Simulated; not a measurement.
HfGeSe:
```yaml
crystal:
  lattice:
    - [3.72836, 0.00000, 0.00000]
    - [0.00000, 3.72836, 0.00000]
    - [0.00000, 0.00000, 8.24620]
  atoms:
    - { symbol: Hf, position: [0.00000, 0.50000, 0.73855] }
    - { symbol: Hf, position: [0.50000, 0.00000, 0.26145] }
    - { symbol: Ge, position: [0.00000, 0.00000, 0.00000] }
    - { symbol: Ge, position: [0.50000, 0.50000, 0.00000] }
    - { symbol: Se, position: [0.50000, 0.00000, 0.61975] }
    - { symbol: Se, position: [0.00000, 0.50000, 0.38025] }
```

Relaxed with PBE. Special points in fractions of this cell's reciprocal vectors: Γ (0.000, 0.000, 0.000); X (0.000, 0.500, 0.000); M (0.500, 0.500, 0.000); Z (0.000, 0.000, 0.500); R (0.000, 0.500, 0.500); A (0.500, 0.500, 0.500).

**Question.** List the band energies nearest the Fermi level at these points for PBE in a plane-wave PAW code.

**Answer.** In eV from the Fermi level; about four levels below and three above (degenerate sets whole), none deeper than 8.9 eV; points with the same levels are listed once.

| k | below | above |
|---|---|---|
| Γ | -1.89 -1.89 -1.00 -0.16 | 0.18 1.37 1.41 1.41 |
| X | -1.98 -1.98 -0.61 -0.61 | 0.52 0.52 1.77 1.77 |
| M | -3.88 -3.88 -2.31 -2.31 | 2.59 2.59 3.06 3.06 |
| Z | -2.83 -2.83 -2.40 -1.86 -1.86 | 0.28 0.80 1.41 |
| R | -1.76 -1.76 -0.34 -0.34 | 0.71 0.71 1.85 1.85 |
| A | -3.54 -3.54 -2.39 -2.39 | 1.05 1.05 2.67 2.67 |

Space group P4/nmm. The first step of the workflow began from a Materials Project structure, measured or hypothetical; the Crystallography Open Database files this formula in space group No. 129, but the cells were not matched. Whether it is the stable phase at ambient conditions was not checked. Symmetry was held in the PBE relaxation; whether a distortion lowers the energy is not shown. The run is not spin-polarised. Scalar-relativistic: spin–orbit coupling is off unless named, which matters more the heavier the elements.

Potentials: the earlier of the program's two PAW sets.
